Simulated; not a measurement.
BeS (zinc blende, F-43m) at seven volumes, plane-wave PAW HSE06, scaled uniformly. One row is withheld.

```
V (Å³/atom)  P (GPa)
-----------  -------
13.000         11.14
13.429          6.88
13.857          3.20
14.286          0.00
14.714         -2.77
15.143             ?
15.571         -7.25
```

Question: Fit the shown pressures and predict the withheld one.

Answer: P = (3/2)B₀(x^(7/2) − x^(5/2))[1 + (3/4)(B′ − 4)(x − 1)] with x = (V₀/V)^(2/3). Least squares on the six rows gives V₀ = 14.286 Å³/atom, B₀ = 99.0 GPa, B′ = 3.75. At V = 15.143, x = 0.9619 and P = -5.17 GPa. The run itself gave -5.17 GPa.

The HSE06 relaxation kept the symmetry of its start. The volume moved by 27 % from the start of the PBEsol relaxation that came before it.

Potentials: the later of the program's two PAW sets.
